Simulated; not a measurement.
**Question.** Each is relaxed and computed with an electronic-structure code at the r²SCAN level (PAW). Which is the only one with a gap?
A. SiRu2, Pnma (Si on 4c, Ru on 4c, Ru on 4c)
B. Si3N4, P6_3/m (Si on 6h, N on 2c, N on 6h)
C. ZrSiRu, P-62m (Ru on 3f, Zr on 3g, Si on 1b, Si on 2c)
D. YSi3Ir, I4mm (Y on 2a, Si on 2a, Si on 4b, Ir on 2a)

**Answer.** B, Si3N4, P6_3/m (Si on 6h, N on 2c, N on 6h). Si3N4: gap 4.99 eV (indirect); YSi3Ir: metal; SiRu2: metal; ZrSiRu: metal. Standing as an ambient phase not checked: YSi3Ir, I4mm (Y on 2a, Si on 2a, Si on 4b, Ir on 2a); SiRu2, Pnma (Si on 4c, Ru on 4c, Ru on 4c); ZrSiRu, P-62m (Ru on 3f, Zr on 3g, Si on 1b, Si on 2c). All cells were relaxed under the symmetry of their starts (and spin orders); stability against distortions was not tested throughout. Rows with no word on spin ran without spin polarisation. Spin–orbit coupling is left out wherever it is not named.

Potentials: the later of the program's two PAW sets.
